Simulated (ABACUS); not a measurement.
ABACUS run on WS₂ (R3m, 3 atoms in the cell; from Materials Project mp-9813, changed as shown): self-consistent single point.

All values come from this method and carry its errors: LDA (PW92), PseudoDojo 0.4 standard norm-conserving LDA (tails mended) pseudopotentials (plane waves; ABACUS).

The change in words: lattice scaled by 0.98. Reference geometry (R3m):
```
CELL_PARAMETERS angstrom
      1.57603     0.90992     6.42295
     -1.57603     0.90992     6.42295
      0.00000    -1.81985     6.42295
ATOMIC_POSITIONS crystal
  W  0.00067 0.00067 0.00067
  S  0.41411 0.41411 0.41411
  S  0.25392 0.25392 0.25392
```

Reference input (self-consistent single point, DFT, LDA (PW92), plane waves, PseudoDojo 0.4 standard norm-conserving LDA (tails mended) pseudopotentials): KPT = Gamma 6 6 6 0 0 0; basis_type = pw; dft_functional = PWLDA; ecutwfc = 70 Ry; smearing_method = fd; smearing_sigma = 0.00146997 Ry; potentials = PseudoDojo 0.4 standard norm-conserving LDA (tails mended); symmetry = 1; symmetry_prec = 1e-05; ks_solver = dav_subspace; scf_nmax = 100; scf_thr = 1.0e-09 Ry. This run's input differs from it in these lines:

```diff
@@ -28,5 +28,5 @@
 LATTICE_VECTORS
-   2.9782707334    1.7195052645   12.1376258608
-  -2.9782707334    1.7195052645   12.1376258608
-   0.0000000000   -3.4390124187   12.1376258608
+   2.9187046762    1.6851160285   11.8948735326
+  -2.9187046762    1.6851160285   11.8948735326
+   0.0000000000   -3.3702320570   11.8948735326
 
@@ -38,3 +38,3 @@
 1
-  -0.0000000000   -0.0000000013    0.0243966280 1 1 1
+  -0.0000000000    0.0000000000    0.0239086958 1 1 1
 
@@ -43,4 +43,4 @@
 2
-  -0.0000000000   -0.0000007826   15.0790459743 1 1 1
-   0.0000000000   -0.0000004798    9.2459578757 1 1 1
+   0.0000000000    0.0000000000   14.7774652896 1 1 1
+  -0.0000000000   -0.0000000000    9.0610388622 1 1 1
 # file: KPT
```

Output (repeated stretches shortened):

```
 SELF-CONSISTENT
 -------------------------------------------

                                 init_chg = atomic

 PW ALGORITHM --------------- ION=   1  ELEC=   1--------------------------------

 Notice: Threshold on eigenvalues was too large.

 Density error is 0.0980977147619
                          Error Threshold = 0.000374576766436
 E_KohnSham     -196.2546186453      -2670.1810723930
 E_Fermi        0.8992126732         12.2344160696

 PW ALGORITHM --------------- ION=   1  ELEC=   2--------------------------------

 Density error is 0.0156394927052
                          Error Threshold = 0.00037729890293
   [... lines left out ...]

 Density error is 6.07324172508e-09
                          Error Threshold = 3.59217000256e-11
 E_KohnSham     -196.2785553916      -2670.5067485350
 E_Fermi        0.9069659212         12.3399044207

 PW ALGORITHM --------------- ION=   1  ELEC=   9--------------------------------

 Density error is 3.39225436451e-11
                          Error Threshold = 2.33586220195e-11
 E_KohnSham     -196.2785553927      -2670.5067485492
 E_KS(sigma->0) -196.2785553927      -2670.5067485492
 E_entropy(-TS) -0.0000000000        -0.0000000000
 E_Fermi        0.9069669022         12.3399177670
 charge density convergence is achieved
 final etot is -2670.5067485 eV
 EFERMI = 12.339917767 eV

 STATE ENERGY(eV) AND OCCUPATIONS    NSPIN == 1
   [... 20 lines left out ...]

 TOTAL-FORCE (eV/Angstrom)
                        W1         0.0000000000         0.0000000000         0.0050605256
                        S1         0.0000000000         0.0000000000         1.4440650590
                        S2         0.0000000000         0.0000000000        -1.4491255846

 TOTAL-STRESS (KBAR)
        88.0398143928         0.0000000000         0.0000000000
        -0.0000000000        88.0396996604         0.0000000000
        -0.0000000000         0.0000000000       121.9819089882
 TOTAL-PRESSURE: 99.353808 KBAR

 --------------------------------------------
 !FINAL_ETOT_IS -2670.5067485491576917 eV
 --------------------------------------------
```

The run converged in 9 iterations. Against the reference run the free energy rises by 27.7 meV/atom, the pressure goes from -1.27 to 9.94 GPa, the largest force goes from 0.208 to 1.449 eV/Å and the gap on the mesh goes from 1.164 to 1.132 eV.

Spin-orbit coupling is left out, which matters for bands and gaps with elements this heavy. Forces above 1 eV/Å remain at this geometry. The structure comes from a collection of computed structures, made at another level of theory; the collection holds predicted forms beside known ones. Its lattice was then scaled.

Cost on one core: about 2.1 core-minutes (a rough figure).

“Tails mended”: in these copies of the files the far tail of each local potential was reset to the Coulomb form.
